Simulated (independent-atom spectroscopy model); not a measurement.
## X-ray reflectivity of WSe₂ / AlN / TiN / GaN / Si

Model calculation of the specular X-ray reflectivity by Parratt recursion with Névot-Croce roughness and Henke factors; no beam divergence or background; θ is the grazing angle of incidence, not 2θ. Photon energy 8047.8 eV; layers from the top.

| layer | density (g/cm³) | thickness (nm) | roughness of its top (nm) |
| --- | --- | --- | --- |
| WSe₂ | 9.11 | 13.6 | 0.51 |
| AlN | 3.15 | 13.1 | 0.97 |
| TiN | 5.07 | 30.3 | 0.99 |
| GaN | 5.64 | 1.68 | 0.56 |
| Si | 2.33 | substrate | 0.56 |

(θ (°), log₁₀ R): (0.070, -0.01), (0.090, -0.01), (0.110, -0.02), (0.130, -0.02), (0.150, -0.02), (0.170, -0.03), (0.190, -0.03), (0.210, -0.03), (0.230, -0.04), (0.250, -0.05), (0.270, -0.05), (0.290, -0.07), (0.310, -0.10), (0.330, -0.09), (0.350, -0.13), (0.370, -0.17), (0.390, -0.29), (0.410, -0.40), (0.430, -0.59), (0.450, -0.88), (0.470, -0.98), (0.490, -1.48), (0.510, -2.04), (0.530, -1.84), (0.550, -1.84), (0.570, -1.41), (0.590, -1.33), (0.610, -1.54), (0.630, -1.63), (0.650, -1.64), (0.670, -1.96), (0.690, -2.36), (0.710, -2.16), (0.730, -2.31), (0.750, -2.85), (0.770, -2.60), (0.790, -2.59), (0.810, -3.00), (0.830, -2.54), (0.850, -2.28), (0.870, -2.41), (0.890, -2.53), (0.910, -2.39), (0.930, -2.44), (0.950, -2.84), (0.970, -3.09), (0.990, -2.88), (1.010, -3.09), (1.030, -3.55), (1.050, -3.15), (1.070, -3.09), (1.090, -3.55), (1.110, -3.46), (1.130, -3.10), (1.150, -3.19), (1.170, -3.42), (1.190, -3.15), (1.210, -3.05), (1.230, -3.31), (1.250, -3.66)

The reflectivity stays below one half from 0.41° on. Away from its ends the grid shows 9 minima deeper than 0.02 in log₁₀ R, and log₁₀ R is -3.7 at 1.25°. Above the critical angle this step would barely resolve the fastest fringes.
